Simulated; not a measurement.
RuC:
```xyz
2
Lattice="2.8947 0.0000 0.0000 -1.4473 2.5068 0.0000 0.0000 0.0000 2.6556" Properties=species:S:1:pos:R:3 pbc="T T T"
Ru     0.0000     0.0000     0.0000
C      1.4473     0.8356     1.3278
```

Relaxed with PBEsol. Special points in fractions of this cell's reciprocal vectors: Γ (0.000, 0.000, 0.000); M (0.500, 0.000, 0.000); K (0.333, 0.333, 0.000); A (0.000, 0.000, 0.500); L (0.500, 0.000, 0.500); H (0.333, 0.333, 0.500).

**Question.** List the band energies nearest the Fermi level at these points for plane-wave PAW PBEsol.

**Answer.** In eV from the Fermi level; about four levels below and three above (degenerate sets whole), none deeper than 8.9 eV; … stands for higher levels left out; points with the same levels are listed once.

| k | below | above |
|---|---|---|
| Γ | -5.67 -5.67 -1.01 -1.01 -0.44 | … |
| M | -5.69 -5.00 -2.56 -1.46 | 0.26 0.61 … |
| K | -4.87 -2.32 -1.85 -1.36 | 0.05 … |
| A | -4.89 -4.89 -3.33 -3.33 | 0.91 … |
| L | -6.70 -5.66 -1.40 -0.31 | 0.54 3.30 … |
| H | -7.26 -3.15 -2.95 | 0.10 2.15 3.17 |

Space group P-6m2. The cell is a constructed one: a structure type filled with these elements; neither database checked (COD, Materials Project) lists it. Whether it is the stable phase at ambient conditions was not checked. The cell was relaxed with PBEsol under the symmetry of its start; of distortions, only those at the zone centre were tested. The run is not spin-polarised. Scalar-relativistic: spin–orbit coupling is off unless named, which matters more the heavier the elements.

Potentials: the earlier of the program's two PAW sets. The files were generated under PBE; for other functionals the program regenerates the frozen cores, and for LDA and PBEsol the local potential too.
